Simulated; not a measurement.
**7 guesses for Li2GeN and where they end**

All numbers below come from an electronic-structure code, DFT PBE, scalar-relativistic, plane waves, PAW. Settings: cutoff 420 eV, Γ-centred meshes spaced at most about 0.3 Å⁻¹, and about 0.25 Å⁻¹ or finer for metals (2π included), Gaussian smearing. No spin polarisation in the final relaxations.

Each guess was relaxed in cell and atoms at zero pressure, within the symmetry of its start. All energies are static (0 K, no zero-point motion). Coordination counts Ge or Li atoms around N (for each partner element, those within 1.25 times its shortest distance or 1.15 times the sum of covalent radii, where it is the nearest in units of that sum or under 1.3; a plus sign parts groups by distance over the sum of covalent radii).

```csv
guess,made from,start group,V start (Å³/atom),end group,V end (Å³/atom),coordination at the end,gap on mesh (eV),E over the lowest end (meV/atom)
1,random cell,P6/mmm,15.1,P6/mmm,18.2,N 2,0,574
2,Ti2CuNi type,Pmm2,14.0,Pmm2,13.8,N 4,0,0
3,Na2LiN type,P6/mmm,12.1,P6/mmm,12.1,N 8,0,21
4,random cell,P6/mmm,14.6,?,?,?,?,?
5,random cell,P6/mmm,13.1,P6/mmm,15.4,N 2,0,897
6,Mn2SbTe type,P-6m2,13.3,P-6m2,13.2,N 6,0,337
7,random cell,P-6m2,13.0,P-6m2,15.3,N 2+3,0,328
```

Guess 4 as it starts:

```cif
data_structure
_symmetry_space_group_name_H-M 'P6/mmm'
_symmetry_Int_Tables_number 191
_cell_length_a 4.2189
_cell_length_b 4.2189
_cell_length_c 7.5789
_cell_angle_alpha 90.000
_cell_angle_beta 90.000
_cell_angle_gamma 120.000
_cell_volume 116.83
loop_
_atom_site_label
_atom_site_type_symbol
_atom_site_symmetry_multiplicity
_atom_site_Wyckoff_symbol
_atom_site_fract_x
_atom_site_fract_y
_atom_site_fract_z
_atom_site_occupancy
Li1 Li 2 d 0.33333 0.66667 0.50000 1
Li2 Li 2 e 0.00000 0.00000 0.19440 1
Ge1 Ge 2 c 0.33333 0.66667 0.00000 1
N1 N 2 e 0.00000 0.00000 0.59795 1
```

Question: Predict the end of this guess and its energy over the lowest end.

Answer: It ends in space group P6/mmm (No. 191), with a = 4.047 Å, c = 9.006 Å, 16.0 Å³/atom and no gap. It lies 155 meV/atom over the lowest end, above guess 3 and below guess 7. Counting Ge or Li atoms around N, this end has N 1 and the lowest (guess 2) has N 4. This end holds Ge–Ge nets (shortest 2.34 Å) and N–N pairs (shortest 1.33 Å); in the lowest (guess 2) the shortest Ge–Ge distance is 3.14 Å and the shortest N–N distance is 3.14 Å.

```xyz
8
Lattice="4.0473 0.0000 0.0000 -2.0237 3.5051 0.0000 0.0000 0.0000 9.0063" Properties=species:S:1:pos:R:3 pbc="T T T"
Li    0.0000    2.3367    4.5031
Li    2.0237    1.1684    4.5031
Li    0.0000    0.0000    1.9886
Li    0.0000    0.0000    7.0176
Ge    0.0000    2.3367    0.0000
Ge    2.0237    1.1684    0.0000
N     0.0000    0.0000    5.1705
N     0.0000    0.0000    3.8357
```

Formation energies are uncorrected and refer to the elements' standard structures at the same level (N₂ as a molecule).

Question: Is the lowest end bound against the elements?

Answer: Yes: its formation energy is −0.10 eV/atom. A negative formation energy is needed for stability but isn't enough: competing phases decide.

For metals, differences of a few meV/atom aren't resolved. In Pmm2, P6/mmm at 12.1 Å³/atom, P-6m2 at 15.3 Å³/atom, P-6m2 at 13.2 Å³/atom, P6/mmm at 18.2 Å³/atom and others an odd number of electrons in the primitive cell allows no gap without spin; a larger cell or a magnetic state could open one. Cells relaxed within their symmetry can be saddle points. A lower structure may well exist outside this small set. Some types were kept out of the candidates beforehand, so the set may lack a known form.

Cost: 7 of the runs behind this (PBE cell relaxation; inputs of 4 to 8 atoms) took 72 s to 9.3 min of wall time each (median 2.1 min), on one thread of Intel Xeon at 2.5 GHz (Skylake/Cascade Lake). Launch command: `dft run input.yaml --threads 1 --pin off --max-ram 2560MiB --backend cpu --events-out ev --progress --plain --runs-dir out`. The hosts were shared, and the program was a development build.
